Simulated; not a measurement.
## A run on CsMgPH₁₂O₁₀

```yaml
crystal:
  lattice:
    - [6.9099, 0.0, 0.0]
    - [-3.45495, 5.9841489376, 0.0]
    - [0.0, 0.0, 11.9332]
  atoms:
    - { symbol: Cs, position: [0.3333333333, 0.6666666667, 0.2762532878] }
    - { symbol: Cs, position: [0.6666666667, 0.3333333333, 0.7762532878] }
    - { symbol: Mg, position: [0.6666666667, 0.3333333333, 0.3854461248] }
    - { symbol: Mg, position: [0.3333333333, 0.6666666667, 0.8854461248] }
    - { symbol: H, position: [0.6076442349, 0.9815501919, 0.5240752093] }
    - { symbol: H, position: [0.6260940431, 0.6076442349, 0.0240752093] }
    - { symbol: H, position: [0.0184498081, 0.6260940431, 0.5240752093] }
    - { symbol: H, position: [0.3923557651, 0.0184498081, 0.0240752093] }
    - { symbol: H, position: [0.3739059569, 0.3923557651, 0.5240752093] }
    - { symbol: H, position: [0.9815501919, 0.3739059569, 0.0240752093] }
    - { symbol: H, position: [0.9815501919, 0.6076442349, 0.0240752093] }
    - { symbol: H, position: [0.6076442349, 0.6260940431, 0.5240752093] }
    - { symbol: H, position: [0.6260940431, 0.0184498081, 0.0240752093] }
    - { symbol: H, position: [0.0184498081, 0.3923557651, 0.5240752093] }
    - { symbol: H, position: [0.3923557651, 0.3739059569, 0.0240752093] }
    - { symbol: H, position: [0.3739059569, 0.9815501919, 0.5240752093] }
    - { symbol: H, position: [0.8836780968, 0.7673561936, 0.3380051191] }
    - { symbol: H, position: [0.1163219032, 0.8836780968, 0.8380051191] }
    - { symbol: H, position: [0.2326438064, 0.1163219032, 0.3380051191] }
    - { symbol: H, position: [0.1163219032, 0.2326438064, 0.8380051191] }
    - { symbol: H, position: [0.8836780968, 0.1163219032, 0.3380051191] }
    - { symbol: H, position: [0.7673561936, 0.8836780968, 0.8380051191] }
    - { symbol: H, position: [0.8365044971, 0.6730089941, 0.21179661] }
    - { symbol: H, position: [0.1634955029, 0.8365044971, 0.71179661] }
    - { symbol: H, position: [0.3269910059, 0.1634955029, 0.21179661] }
    - { symbol: H, position: [0.1634955029, 0.3269910059, 0.71179661] }
    - { symbol: H, position: [0.8365044971, 0.1634955029, 0.21179661] }
    - { symbol: H, position: [0.6730089941, 0.8365044971, 0.71179661] }
    - { symbol: P, position: [0.0, 0.0, 0.540396107] }
    - { symbol: P, position: [0.0, 0.0, 0.040396107] }
    - { symbol: O, position: [0.5211212735, 0.0422425471, 0.4849192258] }
    - { symbol: O, position: [0.4788787265, 0.5211212735, 0.9849192258] }
    - { symbol: O, position: [0.9577574529, 0.4788787265, 0.4849192258] }
    - { symbol: O, position: [0.4788787265, 0.9577574529, 0.9849192258] }
    - { symbol: O, position: [0.5211212735, 0.4788787265, 0.4849192258] }
    - { symbol: O, position: [0.0422425471, 0.5211212735, 0.9849192258] }
    - { symbol: O, position: [0.8132269719, 0.6264539437, 0.2925138661] }
    - { symbol: O, position: [0.1867730281, 0.8132269719, 0.7925138661] }
    - { symbol: O, position: [0.3735460563, 0.1867730281, 0.2925138661] }
    - { symbol: O, position: [0.1867730281, 0.3735460563, 0.7925138661] }
    - { symbol: O, position: [0.8132269719, 0.1867730281, 0.2925138661] }
    - { symbol: O, position: [0.6264539437, 0.8132269719, 0.7925138661] }
    - { symbol: O, position: [0.1232166448, 0.2464332895, 0.5822757735] }
    - { symbol: O, position: [0.8767833552, 0.1232166448, 0.0822757735] }
    - { symbol: O, position: [0.7535667105, 0.8767833552, 0.5822757735] }
    - { symbol: O, position: [0.8767833552, 0.7535667105, 0.0822757735] }
    - { symbol: O, position: [0.1232166448, 0.8767833552, 0.5822757735] }
    - { symbol: O, position: [0.2464332895, 0.1232166448, 0.0822757735] }
    - { symbol: O, position: [0.0, 0.0, 0.4097514408] }
    - { symbol: O, position: [0.0, 0.0, 0.9097514408] }
kpoints:
  mp_grid: { grid: [4, 4, 2] }
scf:
  occupations: { method: fermi_dirac, width: 0.02 }
  max_iter: 75
hamiltonian:
  xc: pbe
  pseudopotentials: { kind: paw }
output:
  forces: true
  stress: true
  populations: true
  efg:
    quadrupole_moments_barn: { Cs: -0.00343, Mg: 0.1994, H: 0.00285783, O: -0.02558 }
    contact_densities: true
accuracy: many
```

```sh
dft run input.yaml --threads 1 --pin off --max-ram 3072MiB --backend cpu --events-out ev --progress --plain --runs-dir out
```

Question: What happens when this input is run?

Answer: The input was rejected before any iteration. The program says:

```
Error: YAML parse error: error: line 72 column 1: unknown variant `many`, expected one of low, medium, high
  --> <input>:72:1
   |
70 |     quadrupole_moments_barn: { Cs: -0.00343, Mg: 0.1994, H: 0.002…
71 |     contact_densities: true
72 | accuracy: many
   | ^ unknown variant `many`, expected one of low, medium, high
```

Against a sound input the change was `accuracy`: not typed → many; `scf.max_iter`: not typed → 75.

With the sound settings the run converges and gives V_zz (10²¹ V/m²) Cs 2.14 (η 0.00), Mg 0.14 (η 0.00), H5 2.79 (η 0.16), H17 2.73 (η 0.17), H23 2.73 (η 0.14), P 0.28 (η 0.00), among others; a site carries the number of its first atom in the input. These hold for the positions as typed, which a relaxation reached. Without spin–orbit coupling (the program notes it for Cs) the gradients can shift by some per cent, and by up to a factor of two, as the program warns. The lattice is static: at room temperature water may turn and average the couplings of its hydrogen. 
